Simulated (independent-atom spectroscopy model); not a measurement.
Monte Carlo simulation with 6000 electron tracks, free-atom Dirac elastic cross sections and the Joy-Luo stopping power; no straggling, secondaries or channelling. Densities come from database cells, mostly DFT-relaxed, and some compounds are hypothetical. Beam energy 25 keV, normal incidence.

**Question.** Order these materials by backscatter coefficient, smallest first.
A. Ba₂CoSi₂O₇ (4.39 g/cm³)
B. HgPd (15.041 g/cm³)
C. K₂Al₂O₃F₂ (2.483 g/cm³)
D. SrTiSi₂O₇ (3.549 g/cm³)
E. Ho₂Ga₈Fe (7.853 g/cm³)

**Answer.** C (0.14), D (0.20), A (0.30), E (0.37), B (0.45).

Time and hardware: 5 timed runs behind this (inputs of 2 to 24 atoms) needed 1.2 to 3 s of wall time each (median 2.5 s), on one thread of Intel Xeon at 2.6 GHz (Ice Lake). The hosts were shared with other jobs, which can slow a run.
